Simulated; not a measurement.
InAs:
```cif
data_As2In2
_chemical_formula_sum 'In2 As2'
_space_group_name_H-M_alt 'P63mc'
_space_group_IT_number 186
_space_group_name_Hall 'P 6c -2c'
_cell_length_a 4.31044
_cell_length_b 4.31044
_cell_length_c 7.08282
_cell_angle_alpha 90.000
_cell_angle_beta 90.000
_cell_angle_gamma 120.000
loop_
_atom_site_label
_atom_site_type_symbol
_atom_site_symmetry_multiplicity
_atom_site_Wyckoff_symbol
_atom_site_fract_x
_atom_site_fract_y
_atom_site_fract_z
_atom_site_occupancy
In1 In 2 b 0.33333 0.66667 0.00055 1
As1 As 2 b 0.33333 0.66667 0.37495 1
```

Relaxed at zero pressure with DFT-r²SCAN with PAW potentials.

**Question.** The volume is raised by 9 % and shape and atoms relax at that volume. What pressure results, and how do the axes share the change?

**Answer.** -4.0 GPa; a 2.9 %, b 2.9 %, c 2.9 %; the energy rises by 35 meV/atom.

**Question.** The gap sampled on the k-mesh is 0.14 eV before. And after?

**Answer.** 0.00 eV.

**Question.** Give the new structure.

**Answer.** 
Space group P6₃mc (No. 186); a = 4.4371 Å, b = 4.4371 Å, c = 7.2859 Å, α = 90.00°, β = 90.00°, γ = 120.00°

```tsv
atom	site	symmetry	x	y	z
In	2b	3m.	0.3333	0.6667	0.0004
As	2b	3m.	0.3333	0.6667	0.3751
```

The phase is kept; no other phase was compared at this pressure.

Space group P6_3mc (wurtzite). The workflow started from a Materials Project entry (that database holds measured and hypothetical structures alike); the Crystallography Open Database copy checked does not list it. It is not the phase usual at ambient conditions (space group No. 216). The cell was relaxed with r²SCAN under the symmetry of its start; whether a distortion lowers the energy is not shown. Spin–orbit coupling is left out wherever it is not named.

Potentials: the later of the program's two PAW sets.
